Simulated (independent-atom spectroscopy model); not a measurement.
Simulated: angle-resolved photoelectron peak ratio of a uniform film on a substrate, with effective attenuation lengths from TPP-2M inelastic mean free paths (nominal band gaps) corrected for elastic scattering by the single-scattering albedo, Dirac-Hartree-Slater cross sections, magic-angle geometry in the dipole approximation. Angles are from the surface normal. Film Al₂O₃ (3.88 g/cm³) on SiO₂ (2.2 g/cm³), photon energy 1486.7 eV, peaks Al 2s (film) and Si 2s (substrate).

Attenuation lengths: 2.83 nm for the film peak in the film, 2.77 nm for the substrate peak in the film and 3.46 nm in the substrate.

Q: The model is R = R∞·[1 − exp(−d/(L_f cos θ))]/exp(−d/(L_s cos θ)), with L_f and L_s the lengths of the film and substrate peaks in the film, and R∞ = 1.343 the ratio of the two bulk signals. How thick is the film?

```
emission angle (°)  film/substrate ratio
                 0                 0.183
                10                 0.186
                20                 0.195
                30                 0.213
                40                 0.243
                45                 0.266
                50                 0.295
                55                 0.335
```

A: d = 0.36 nm. At normal emission 1 − exp(−d/L_f) = 0.119 and exp(−d/L_s) = 0.878, which gives R ≈ 0.183.
